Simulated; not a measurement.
**Computed properties of B₄C**

B₄C:
```yaml
crystal:
  lattice:
    - [4.37121, 2.78984, 0.00000]
    - [-4.37121, 2.78984, 0.00000]
    - [-2.41763, 0.00000, 4.40832]
  atoms:
    - { symbol: B, position: [0.49175, 0.50825, 0.83834] }
    - { symbol: B, position: [0.50201, 0.17614, 0.48398] }
    - { symbol: B, position: [0.82386, 0.49799, 0.48398] }
    - { symbol: B, position: [0.49408, 0.83091, 0.50544] }
    - { symbol: B, position: [0.16909, 0.50592, 0.50544] }
    - { symbol: B, position: [0.30705, 0.69295, 0.18084] }
    - { symbol: B, position: [0.68960, 0.31040, 0.81193] }
    - { symbol: B, position: [0.30287, 0.18816, 0.69506] }
    - { symbol: B, position: [0.81184, 0.69713, 0.69506] }
    - { symbol: B, position: [0.69619, 0.81750, 0.29881] }
    - { symbol: B, position: [0.18250, 0.30381, 0.29881] }
    - { symbol: B, position: [0.00040, 0.99960, 0.98788] }
    - { symbol: C, position: [0.50331, 0.49669, 0.17563] }
    - { symbol: C, position: [0.12560, 0.87440, 0.88130] }
    - { symbol: C, position: [0.87851, 0.12149, 0.10361] }
```

Space group Cm (No. 8); conventional cell a = 8.742 Å, b = 5.580 Å, c = 5.028 Å, α = 90.00°, β = 118.74°, γ = 90.00°.

Method: DFT-PBEsol with PAW potentials. Geometry: relaxed at this level of theory. Other levels are named where they apply.

Cell and energy:

```
Quantity                                                      Result
-----------------------------------------------------  -------------
Volume per atom                                              7.17 Å³
Density                                                   2.56 g/cm³
Formation energy from the elements (no fitted shifts)  -0.10 eV/atom
```

Electronic structure:

```
Item                                                                                                       Value
----------------------------------------  ----------------------------------------------------------------------
Band gap                                                                                      2.82 eV (indirect)
Valence-band maximum                      at Y2 (k = 0.500, 0.500, 0.000 in fractions of the reciprocal vectors)
Conduction-band minimum                    at A (k = 0.000, 0.000, 0.500 in fractions of the reciprocal vectors)
Smallest direct gap on the standard path                                                                 3.02 eV
Electron effective mass                                                     0.33, 1.7, 4.0 mₑ (principal values)
Hole effective mass                                                        0.36, 0.64, 1.3 mₑ (principal values)
HSE06 gap on the PBEsol cell                                                                             3.75 eV
```

Mechanics:

```
Item                                                                                                                                                                                                        Value
-----------------------------------------------------------  ----------------------------------------------------------------------------------------------------------------------------------------------------
Bulk modulus (Birch–Murnaghan fit)                                                                                                                                                                        243 GPa
Pressure derivative B′                                                                                                                                                                                        3.4
Elastic constants (relaxed ions, GPa)                        C11 = 499, C22 = 545, C33 = 559, C12 = 108, C13 = 99.0, C23 = 96.8, C44 = 199, C55 = 190, C66 = 184, C15 = -34.0, C25 = 56.0, C35 = 35.4, C46 = 36.5
Mechanical stability                                                                                                                                                       stable (all eigenvalues of C positive)
Hill bulk and shear moduli                                                                                                                                                                        244 and 197 GPa
Young's modulus                                                                                                                                                                                           465 GPa
Poisson's ratio                                                                                                                                                                                              0.18
Debye temperature from the elastic constants                                                                                                                                                               1490 K
Piezoelectric stress constants (proper, relaxed ions, C/m²)                                 e11 = e15 = 0.07, e12 = -0.06, e13 = -0.02, e24 = 0.28, e26 = -0.23, e31 = -0.03, e32 = 0.16, e33 = 0.08, e35 = -0.14
```

Dielectric response:

```
Quantity                                                                                Result
--------------------------------------------------------  ------------------------------------
Electronic dielectric constant ε∞ (DFPT)                       7.16 (xx), 7.19 (yy), 7.03 (zz)
Static dielectric constant ε0 (ions relaxed, cell fixed)       7.60 (xx), 8.89 (yy), 8.74 (zz)
Born charges (a third of the trace)                       B -0.20 to +2.47, C -1.86 to -0.67 e
```

Phonons:

```
Quantity                                                                   Value
--------------------------------------------------  ----------------------------
Highest zone-centre frequency (without LO–TO term)                     1591 cm⁻¹
Zone-centre stability                                     no imaginary mode at Γ
Dynamical stability on the path                     stable (no imaginary branch)
Zero-point energy                                                 138.1 meV/atom
Vibrational entropy at 300 K                              5.4 J/(K·mol of atoms)
```

The workflow started from a Materials Project entry (that database holds measured and hypothetical structures alike); the Crystallography Open Database copy checked does not list it. Whether it is the stable phase at ambient conditions was not checked. Symmetry was held in the PBEsol relaxation. Signs of piezoelectric constants follow the polarity of the cell as given. The references are the lowest solids computed at this level, not always the standard phases.

Potentials: the earlier of the program's two PAW sets. The files were generated under PBE; for other functionals the program regenerates the frozen cores, and for LDA and PBEsol the local potential too.
